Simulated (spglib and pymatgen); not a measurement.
**Zr2Cu in I4/mmm**

Space group I4/mmm (No. 139); a = b = 3.222 Å, c = 11.178 Å, α = β = γ = 90.00°

```tsv
atom	site	symmetry	x	y	z
Zr	4e	4mm	0.0000	0.0000	0.3463
Cu	2a	4/mmm	0.0000	0.0000	0.0000
```

Q: How many optical modes are there at Γ, of which symmetry, and which show in IR and Raman spectra?

A: Point group 4/mmm, 3 atoms in the primitive cell, 9 modes. Γ = A1g + Eg + 2A2u + 2Eu. Acoustic: A2u + Eu. IR active: A2u + Eu. Raman active: A1g + Eg. Silent: none. (Labels as in phonopy's character tables, standard setting.)

Coordinates from mp-193 of the Materials Project (computed, not measured). (spglib and pymatgen; tolerance 0.01 Å.)
